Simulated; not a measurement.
A plane-wave DFT run (scalar-relativistic PAW potentials unless the input names others): input and command.

```yaml
crystal:
  lattice:
    - [-1.97860345, 1.86422935, 6.45966415]
    - [2.05491345, -1.86422935, 6.48261585]
    - [1.97860345, 1.86422935, -6.45966415]
  atoms:
    - { symbol: Pb, position: [0.15034224, 0.1542481507, 0.0039059107] }
    - { symbol: Pb, position: [0.8482116742, 0.8546692915, 0.0064576173] }
    - { symbol: Cl, position: [0.4929806846, 0.4856268129, -0.0073538717] }
    - { symbol: O, position: [0.7523791228, 0.2488172808, 0.496438158] }
    - { symbol: O, position: [0.2560862784, 0.7566384641, 0.5005521857] }
basis:
  ecutwfc: 420
kpoints:
  mp_grid: { grid: [12, 12, 12] }
hamiltonian:
  xc: pbe
scf:
  occupations: { method: gaussian, width: 0.1 }
  max_iter: 80
output:
  forces: true
  eigenvalues: true
  stress: true
ENCUT: 0.3
```

```bash
dft run input.yaml --threads 1 --pin off --max-ram 1331MiB --backend cpu --events-out ev --progress --plain --runs-dir out
```

What will the program do with this input?

The program refuses it, because of a keyword of another program (ENCUT: not typed → 0.3). Without that key it is accepted.

Abridged log:
```
Error: YAML parse error: error: line 25 column 1: unknown field `ENCUT`, expected one of crystal, accuracy, basis, kpoints, hamiltonian, magnetization, projection, total_charge, correlation, batch, efield, external_charges, scf, relax, neb, saddle, md, ramp, phonons, dielectric, real_time, elastic, magnetic_configurations, gw, evaluate, workflow, output, checkpoint, execution
  --> <input>:25:1
   |
23 |   eigenvalues: true
24 |   stress: true
25 | ENCUT: 0.3
   | ^ unknown field `ENCUT`, expected one of crystal, accuracy, basis, kpoints, hamiltonian, magnetization, projection, total_charge, correlation, batch, efield, external_charges, scf, relax, neb, saddle, md, ramp, phonons, dielectric, real_time, elastic, magnetic_configurations, gw, evaluate, workflow, output, checkpoint, execution
```